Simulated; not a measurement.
Polymorphs of BIrPd

Method: DFT PBE, scalar-relativistic, plane waves, PAW. All cells share a 420 eV cutoff and Γ-centred k meshes spaced at most about 0.3 Å⁻¹ (about 0.25 or finer for metals, 2π included). Spin is collinear in cells that carry moments; the others ran without spin or lost their moments.

Energies over the elements count from the elements' standard structures at the same level, with no fitted energy shifts.

Temperature and zero-point effects are left out. Larger cells and other orderings weren't all tried, so the list isn't exhaustive. These runs have no spin–orbit coupling, which can matter for Ir. The magnetic state reached may not be the lowest.

Invented guesses were relaxed alike, and ends that match in structure, energy and magnetic state were merged. ΔE counts from the first row. Coordination counts B atoms around Ir and Pd (those within 1.25 times the shortest such distance or 1.15 times the sum of covalent radii; the shortest distance is added where it is long for a bond). The ends were matched against large subsets of the Crystallography Open Database and the Materials Project, so a missing match doesn't prove that a structure is unreported.

```
#                                        reached from  type and space group  atoms  Å³/atom           coordination  ΔE (meV/atom)  gap on mesh (eV)           moments  in databases
1  a relaxed cell, shaken at random and relaxed again         Amm2 (No. 38)      3     12.4             Pd 2, Ir 4              0              0.00              none      no match
2                                         random cell      P4/mmm (No. 123)      3     13.0             Pd 2, Ir 4            246              0.00              none      no match
3                                         random cell         P4mm (No. 99)      3     13.2             Pd 4, Ir 4            333              0.00              none      no match
4                                         random cell      P4/mmm (No. 123)      3     17.7  Pd 2, Ir 8 from 3.3 Å           1929              0.00  parallel, 1.1 μB      no match
```

The lowest: Space group Amm2 (No. 38), orthorhombic, a = 2.817 Å, b = 2.818 Å, c = 9.339 Å. B has 4 Ir at 2.17 Å and 2 Pd at 2.18 Å; around Pd lie 2 B at 2.18 Å, 4 Pd at 2.82 Å and 6 Ir at 2.89–2.93 Å; around Ir lie 4 B at 2.17 Å, 4 Ir at 2.82 Å and 6 Pd at 2.89–2.93 Å. Its energy over the elements is −0.20 eV/atom. Whether it is stable depends on the other phases of the system, which aren't compared here. The Crystallography Open Database (COD) lists this formula in space group No. 43, and no cell compared here matches those entries.

```xyz
3
Lattice="2.8174 0.0000 0.0000 0.0000 1.4091 4.6695 0.0000 -1.4091 4.6695" Properties=species:S:1:pos:R:3 pbc="T T T"
B     1.4087    0.0000    4.4012
Pd    1.4087    0.0000    1.3904
Ir    0.0000    0.0000    8.2055
```

The second: Space group P4/mmm (No. 123), tetragonal, a = 3.009 Å, c = 4.304 Å. B is surrounded by 4 Ir at 2.13 Å and 2 Pd at 2.15 Å; Pd is surrounded by 2 B at 2.15 Å, 4 Pd at 3.01 Å and 8 Ir at 3.03 Å; Ir has 4 B at 2.13 Å, 4 Ir at 3.01 Å and 8 Pd at 3.03 Å. Counting B atoms around Ir and Pd, the first and the second both have Pd 2, Ir 4. Shaken at random and relaxed again, row 2 falls into row 1, 246 meV/atom lower, so it is a saddle point or a shallow minimum. Cells without such a test can be saddle points.

```
CELL_PARAMETERS angstrom
3.00852 0.00000 0.00000
0.00000 3.00852 0.00000
0.00000 0.00000 4.30404
ATOMIC_POSITIONS crystal
B 0.50000 0.50000 0.00000
Pd 0.50000 0.50000 0.50000
Ir 0.00000 0.00000 0.00000
```

Some types were kept out of the candidates beforehand, so the set may lack a known form.
